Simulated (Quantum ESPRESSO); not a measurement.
Field gradients of Cs2NaYBr6 from the PAW reconstruction of the field gradient on a scalar-relativistic PBE ground state (a modified build of Quantum ESPRESSO, JTH datasets). The input of pw.x:

```
&CONTROL
  calculation = 'scf'
  prefix = 'x'
  pseudo_dir = './pseudo'
  outdir = './out'
  tprnfor = .true.
/
&SYSTEM
  ibrav = 0
  nat = 10
  ntyp = 4
  ecutwfc = 60
  ecutrho = 240
  occupations = 'fixed'
  nbnd = 44
/
&ELECTRONS
  conv_thr = 1e-11
/
ATOMIC_SPECIES
Cs 132.905 Cs.GGA_PBE-JTH.UPF
Na 22.990 Na.GGA_PBE-JTH.UPF
Y 88.906 Y.GGA_PBE-JTH.UPF
Br 79.904 Br.GGA_PBE-JTH.UPF
CELL_PARAMETERS angstrom
    0.000000000000     5.813529700000     5.640850600000
    5.813529700000     0.000000000000     5.640850600000
    5.813529700000     5.813529700000     0.000000000000
ATOMIC_POSITIONS crystal
Cs     0.750000000000     0.750000000000     0.750000000000
Cs     0.250000000000     0.250000000000     0.250000000000
Na     0.500000000000     0.500000000000     0.500000000000
Y      0.000000000000    -0.000000000000     0.000000000000
Br     0.758753758100     0.241246241900     0.241246241900
Br     0.241246241900     0.758753758100     0.758753758100
Br     0.241246241900     0.758753758100     0.241246241900
Br     0.758753758100     0.241246241900     0.758753758100
Br     0.245941615300     0.245941615300     0.754058384700
Br     0.754058384700     0.754058384700     0.245941615300
K_POINTS automatic
4 4 4 0 0 0
```
The cell was made here from a computed Materials Project entry: strained by -2 % along the cube axis and by +1 % across it, atoms relaxed (PBE without dispersion, pw.x of Quantum ESPRESSO, symmetry kept). The parent is Cs2NaYBr6 in Fm-3m; whether this form has been observed was not checked. Stability against distortions was not tested. The run has no spin polarisation.

Vzz is the sum of three terms, each taken along its main axis: the smooth valence density, the ions (nucleus and frozen core) with the augmentation charges of all other spheres, and the all-electron minus smooth density in the atom's own sphere. The split hangs on the datasets.  Cores are frozen. Against all-electron runs on small test molecules, this scheme's |Vzz| missed by −5 % on Br. Na, Y had no test against all-electron runs.

```tsv
site	smooth valence density	ions and other spheres	own sphere	Vzz (a.u.)
Na (atom 3)	-0.032	0.031	?	?
Y (atom 4)	-0.008	0.008	?	?
Br1 (atoms 5, 6, 7, 8)	-0.163	0.188	?	?
Br2 (atoms 9, 10)	-0.179	0.203	?	?
```

Q: Complete the blanks.

A: 
- Na (atom 3), own sphere: -0.036
- Na (atom 3), Vzz (a.u.): -0.038
- Y (atom 4), own sphere: -0.092
- Y (atom 4), Vzz (a.u.): -0.093
- Br1 (atoms 5, 6, 7, 8), own sphere: 1.002
- Br1 (atoms 5, 6, 7, 8), Vzz (a.u.): 1.027
- Br2 (atoms 9, 10), own sphere: 0.973
- Br2 (atoms 9, 10), Vzz (a.u.): 0.997
